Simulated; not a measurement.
# Calculated with an electronic-structure code: GdAgP, settings compared

input.yaml:

```yaml
crystal:
  lattice:
    - [2.080852, 3.913691, 0.014514]
    - [-2.147871, 3.952385, -0.065493]
    - [0.157095, -0.057792, 8.306971]
  atoms:
    - { symbol: Gd, position: [0.964075, 0.03871, 0.965251], spin: 6.9 }
    - { symbol: Gd, position: [0.959576, 0.055253, 0.511213], spin: 6.9 }
    - { symbol: P, position: [0.315595, 0.33785, 0.231111] }
    - { symbol: P, position: [0.697282, 0.680665, 0.727409] }
    - { symbol: Ag, position: [0.38609, 0.277713, 0.775624] }
    - { symbol: Ag, position: [0.724145, 0.613951, 0.250094] }
kpoints:
  mp_grid: { grid: [5, 5, 2], shift: [0.0, 0.5, 0.5] }
magnetization:
  spin_polarized: true
scf:
  occupations: { method: fermi_dirac }
hamiltonian:
  pseudopotentials: { kind: paw }
  xc: pbe
basis:
  ecutwfc: 420
output:
  forces: true
  stress: true
  eigenvalues: true
```

Run with:

```bash
dft run input.yaml --threads 1 --pin off --max-ram 2560MiB --backend cpu --events-out ev --progress --plain --runs-dir out
```

Origin of the cell: a cell with some sites substituted, so it need not be a known compound.

The smearing width isn't typed, so it takes its default of 0.1 eV.

Output of this run (shortened):

```
SCF iter   1: F=—  HF=-35365.579579 eV  Δρ=6.91e-2  dr2=3.88e1  dr2_m=6.93e-2  M=13.943 μB ∫|m|=14.117 μB
SCF iter   2: F=—  HF=-35360.438356 eV  Δρ=1.95e-2  dr2=3.62e0  dr2_m=4.34e-2  M=14.020 μB ∫|m|=14.156 μB  defer=30
SCF iter   3: F=—  HF=-35359.841443 eV  Δρ=1.02e-2  dr2=8.76e-1  dr2_m=2.44e-2  M=14.062 μB ∫|m|=14.204 μB  defer=40
SCF iter   4: F=—  HF=-35359.713100 eV  Δρ=6.45e-3  dr2=1.46e-1  dr2_m=5.83e-3  M=14.256 μB ∫|m|=14.409 μB  defer=41
SCF iter   5: F=—  HF=-35359.762286 eV  Δρ=4.33e-3  dr2=6.02e-2  dr2_m=6.21e-3  M=14.374 μB ∫|m|=14.535 μB  defer=45
[… 15 lines left out …]
SCF iter  21: F=—  HF=-35359.745667 eV  Δρ=9.27e-4  dr2=3.90e-4  dr2_m=6.45e-4  M=-0.025 μB ∫|m|=14.119 μB  defer=35
SCF iter  22: F=—  HF=-35359.793996 eV  Δρ=6.59e-6  dr2=2.25e-7  dr2_m=1.07e-8  M=14.674 μB ∫|m|=14.863 μB  defer=21
SCF iter  23: F=—  HF=-35359.793996 eV  Δρ=2.85e-6  dr2=6.41e-8  dr2_m=3.13e-9  M=14.674 μB ∫|m|=14.863 μB  defer=21
SCF iter  24: F=—  HF=-35359.793996 eV  Δρ=2.73e-6  dr2=5.15e-8  dr2_m=1.30e-9  M=14.674 μB ∫|m|=14.863 μB  defer=21
SCF iter  25: F=-35359.793996 eV  HF=-35359.793996 eV  Δρ=1.79e-6  dr2=1.26e-8  dr2_m=1.62e-9  M=14.674 μB ∫|m|=14.863 μB
SCF 1 converged in 25 iterations: F = -35359.793996 eV  dr2 = 1.26e-8
SCF converged after 25 iterations
Magnetization: 14.6739 μB (49.3369 up, 34.6631 down)
Absolute magnetization: 14.8699 μB (∫|ρ↑−ρ↓|, with the PAW one-centre terms)
Spin contamination: 0.0672 ħ² per cell (⟨S²⟩ above its minimum at these occupations)
Per-site moments (μB) at R_I (Å): [(6.909669, 1.115464), (6.938209, 1.206951), (-0.033028, 0.906748), (-0.026485, 0.933408), (0.021475, 0.933408), (-0.001469, 0.906748)]
Free energy (F): -35359.793996 eV
Harris-Foulkes:  -35359.793996 eV  (|F-HF|=9.58e-9)
Internal energy: -35359.554743 eV  (E = F + TS)
E sigma→0 (E₀):  -35359.674370 eV
Entropy (-TS):   -0.239254 eV (-39.876 meV/atom)
Fermi energy:    12.624560 eV
--- Per-component energies (eV) ---
  E_band       = -691.495301
  E_kinetic    = 1990.874491
  E_local      = -10593.833500  (includes V_loc(G=0)·N_el)
  E_nonlocal   = 815.322179
  E_hartree    = 4620.046685
  E_xc         = -956.889190
  E_vxc        = -1094.396238  (∫ρ·V_xc dr)
  E_paw        = -21845.254406  (= ΣΔE_a)
  E_vpaw       = -1049.548363  (= ΣTr[D̂ρ^β])
  E_aug_tail   = 0.000629  (compensation charges beyond the density's cutoff)
  E_ewald      = -9389.821629
  E_smearing   = -0.239254  (= −TS)
  Σ components = -35359.793996   (vs F -35359.793996, Δ=0.00e0)
[… 2 lines left out …]
  atom   2  Gd     0.696118    -0.014064    -0.914787
  atom   3  P      2.265917     1.625661     0.034151
  atom   4  P      1.395849    -1.240272    -0.181377
  atom   5  Ag    -2.845033     0.417006    -0.651084
  atom   6  Ag    -2.671633    -1.261685    -0.029117
  max |Σ_I F_I| component: 1.34e-5 eV/Å
--- Stress (GPa, compression-positive) ---
        4.524913       2.771477      -0.524505
        2.771477      -3.778495       1.051042
       -0.524505       1.051042      -2.675990
  P = ⅓ Tr σ = -0.6432 GPa (-6.432 kbar)
```

The same input was run again with these changes:

1. `scf.mixing.algorithm` default → broyden; `scf.mixing.beta` default → 0.5; `scf.mixing.ndim` default → 4
2. `scf.lower_state_search` default → standard; `scf.algorithm` default → direct_min
3. `hamiltonian.xc` pbe → pbesol
4. `scf.max_iter` default → 2.5

```tsv
run	end	SCF iterations	P (GPa)	max force component (eV/Å)	moment (μB)	ΔE(σ→0) (meV/atom)
base	converged	25	-0.64	2.845	14.67	0
1	converged	27	-0.64	2.845	14.67	0.00
2	converged	23	-0.64	2.845	14.67	0.00
3	converged	25	-4.30	2.690	14.59	–
4	input refused	0	–	–	–	–
```

Energies are compared only where functional, datasets, charge and starting cell are the same.

Caveats of the base run: f shells without a U or exact exchange are poorly placed; no spin-orbit coupling, though heavy elements are present; one start, so the magnetic state may not be the lowest; the k mesh is coarse if the cell is a metal.

Time of the base run: 71 s of wall time on 1 CPU thread(s) of a shared host, from the program's own first density.
